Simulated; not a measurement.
InP in space group P4_2/mnm (No. 136; In on 4g, P on 4f) at seven volumes, PBE (plane waves, PAW), shape and atoms relaxed at each. One row is withheld.

```csv
V (Å³/atom),P (GPa),gap on the k-mesh (eV)
25.387,6.31,1.06
26.224,3.86,0.90
27.061,?,?
27.898,0.00,0.58
28.735,-1.50,0.42
29.572,-2.77,0.26
30.409,-3.84,0.11
```

Fit the shown pressures and predict the withheld one.

P = (3/2)B₀(x^(7/2) − x^(5/2))[1 + (3/4)(B′ − 4)(x − 1)] with x = (V₀/V)^(2/3). Least squares on the six rows gives V₀ = 27.899 Å³/atom, B₀ = 54.1 GPa, B′ = 4.49. At V = 27.061, x = 1.0205 and P = 1.77 GPa. The run itself gave 1.77 GPa.

Do the same for the gap.

A parabola in y = ln(V/V₀) gives E_g = 0.58 + (-5.3)y + (-2)y² eV; at y = -0.0305 that is 0.74 eV. The run gave 0.74 eV.

The start of the workflow was typed in or built on a structure type; neither database checked (COD, Materials Project) lists it. It is not the phase usual at ambient conditions (space group No. 216). The PBE relaxation kept the symmetry of its start; whether a distortion lowers the energy is not shown. The volume moved by 25 % from the start of the relaxation. Spin–orbit coupling is left out wherever it is not named.

Potentials: the later of the program's two PAW sets.
